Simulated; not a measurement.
TlF:
```
CELL_PARAMETERS angstrom
      6.17303     0.00000     0.00000
      0.00000     5.61208     0.00000
      0.00000     0.00000     5.19053
ATOMIC_POSITIONS crystal
  Tl 0.25194 0.50608 0.25000
  Tl 0.74806 0.49392 0.75000
  Tl 0.25194 0.99392 0.75000
  Tl 0.74806 0.00608 0.25000
  F  0.86104 0.57236 0.25000
  F  0.13896 0.42764 0.75000
  F  0.86104 0.92764 0.75000
  F  0.13896 0.07236 0.25000
```

Relaxed with r²SCAN+D4. Special points in fractions of this cell's reciprocal vectors: Γ (0.000, 0.000, 0.000); X (0.500, 0.000, 0.000); S (0.500, 0.500, 0.000); Y (0.000, 0.500, 0.000); Z (0.000, 0.000, 0.500); U (0.500, 0.000, 0.500); R (0.500, 0.500, 0.500); T (0.000, 0.500, 0.500).

Question: List the band energies nearest the valence-band maximum at these points for r²SCAN+D4 (plane waves, PAW).

Answer: In eV from the valence-band maximum; about four levels below and three above (degenerate sets whole), none deeper than 8.9 eV; points with the same levels are listed once.

| k | below | above |
|---|---|---|
| Γ | -1.97 -0.59 -0.41 -0.23 | 4.47 4.54 5.04 |
| X | -1.84 -0.96 -0.20 -0.08 | 4.46 4.85 5.15 |
| S | -0.64 -0.64 -0.43 -0.43 | 5.28 5.28 5.57 5.57 |
| Y | -1.21 -1.21 0.00 0.00 | 5.67 5.67 5.98 5.98 |
| Z | -1.08 -1.08 -0.03 -0.03 | 5.62 5.62 5.86 5.86 |
| U | -0.54 -0.54 -0.33 -0.33 | 5.10 5.10 5.21 5.21 |
| R | -0.21 -0.21 -0.21 -0.21 | 3.64 3.64 3.64 3.64 |
| T | -0.45 -0.45 -0.45 -0.45 | 4.70 4.70 4.70 4.70 |

Space group Pbcm. The first step of the workflow began from a Materials Project structure, measured or hypothetical; the Crystallography Open Database files this formula in space group No. 57, but the cells were not matched. Whether it is the stable phase at ambient conditions was not checked. The cell was relaxed with r²SCAN+D4 under the symmetry of its start; whether a distortion lowers the energy is not shown. Spin–orbit coupling is left out wherever it is not named.

Potentials: the earlier of the program's two PAW sets.
